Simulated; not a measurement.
# What moves the field gradients of Na3SiSbCO7?

Cell of run 1: a computed structure from the Materials Project (it need not be an observed phase), taken as it stands.

Space group P2_1/m (No. 11); a = 5.1221, b = 7.0723, c = 9.4886 Å, β = 91.04°.

| site | Wyckoff | site symmetry | x | y | z |
| --- | --- | --- | --- | --- | --- |
| Na1 | 2e | m | 0.2209 | 0.2500 | 0.9111 |
| Na2 | 4f | 1 | 0.7481 | 0.0069 | 0.7501 |
| Si | 2e | m | 0.2834 | 0.2500 | 0.5933 |
| Sb | 2e | m | 0.2338 | 0.7500 | 0.6338 |
| C | 2e | m | 0.2748 | 0.7500 | 0.9504 |
| O13 | 2e | m | 0.7412 | 0.2500 | 0.9128 |
| O14 | 2e | m | 0.0573 | 0.7500 | 0.8742 |
| O15 | 2e | m | 0.5002 | 0.7500 | 0.8911 |
| O16 | 4f | 1 | 0.1908 | 0.0636 | 0.6828 |
| O18 | 2e | m | 0.6073 | 0.2500 | 0.5817 |
| O19 | 2e | m | 0.8421 | 0.7500 | 0.5723 |

One atom of each set is listed.

All runs are DFT with the program (plane waves and PAW, scalar-relativistic unless spin–orbit coupling is named, Γ-centred meshes, Fermi–Dirac smearing where given) in this cell.

Run 1: PBE, atoms as given; 420 eV, 4×3×3 k-points, smearing 0.02 eV.
Run 2: r2SCAN, atoms as given; 500 eV, 4×3×3 k-points, smearing 0.02 eV.
Run 3: PBEsol, atoms as given; 420 eV, 4×3×3 k-points, smearing 0.02 eV.

```json
{"run": "1", "Sb V_zz (η)": "-11.99 (0.37)", "C V_zz (η)": "2.57 (0.15)", "O14 V_zz (η)": "11.42 (0.52)", "O15 V_zz (η)": "11.33 (0.99)"}
{"run": "2", "Sb V_zz (η)": "?", "C V_zz (η)": "?", "O14 V_zz (η)": "?", "O15 V_zz (η)": "?"}
{"run": "3", "Sb V_zz (η)": "-11.61 (0.36)", "C V_zz (η)": "2.55 (0.15)", "O14 V_zz (η)": "11.10 (0.51)", "O15 V_zz (η)": "11.01 (0.99)"}
```

V_zz in 10²¹ V/m²; 4 of the 11 sets of like atoms are followed.

Q: Estimate the row of run 2.

A: Sb: -14.52 (0.31); C: 3.07 (0.14); O14: 11.92 (0.52); O15: -12.00 (0.98). It lies nearest to run 1, from whose tensors on these sites it differs by 2.53 at most (largest principal value of the difference, on Sb). On some sites the largest principal value moves to another axis from run to run, and the sign of V_zz can flip with it. On O15 η is near 1, so the change of sign is little more than a relabelling of axes.

Without spin–orbit coupling (the program notes it for Sb) the gradients can shift by some per cent, and by up to a factor of two, as the program warns. With these PAW files V_zz is typically within 2 to 3 % of all-electron values, but misses above 10 % occur on Sb. In runs 1, 2, 3 the atoms aren't at the calculated equilibrium (largest force 0.46, 0.90, 0.68 eV/Å).

Run times: 3 timed runs behind this (inputs of 26 atoms) took 25 to 49 s of wall time each, on one thread of AMD EPYC 9R45 (Zen 5). Launch command: `dft run input.yaml --threads 1 --pin off --max-ram 2560MiB --backend cpu --events-out ev --progress --plain --runs-dir out`. The hosts were shared with other jobs. The program was a development build.
